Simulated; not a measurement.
Here is the system:

InSe:
```
InSe
1.0
    4.08725     0.00000     0.00000
   -2.04362     3.53966     0.00000
    0.00000     0.00000    18.65080
In Se
4 4
Direct
  0.00000   0.00000   0.57575
  0.00000   0.00000   0.42425
  0.33333   0.66667   0.92425
  0.33333   0.66667   0.07575
  0.66667   0.33333   0.85599
  0.66667   0.33333   0.14401
  0.33333   0.66667   0.64401
  0.33333   0.66667   0.35599
```

This is the PBE-relaxed structure.

Task: All from DFT-PBE with PAW potentials, unless another level is named. Estimate the band gap.

Result: 0.78 eV (direct).

Task: Predict the hole effective mass.

Result: 0.14, 24, 24 mₑ (principal values).

Task: Give the weight of the conduction-edge state by species (Voronoi cells).

Result: Se 59 %, In 41 %.

Task: What about the weight of the valence-edge state by species (Voronoi cells)?

Result: Se 73 %, In 27 %.

Task: And the valence-band maximum?

Result: at Γ.

Space group P-6m2. The first step of the workflow began from a Materials Project structure, measured or hypothetical; the Crystallography Open Database copy checked does not list it. It is not the phase usual at ambient conditions (space group No. 194). The cell was relaxed with PBE under the symmetry of its start; its stability against distortions is not shown here. A crystal of weakly bound layers computed without a dispersion correction: the cell and the soft elastic constants depend strongly on that. Scalar-relativistic: spin–orbit coupling is off unless named, which matters more the heavier the elements.

Potentials: the later of the program's two PAW sets.
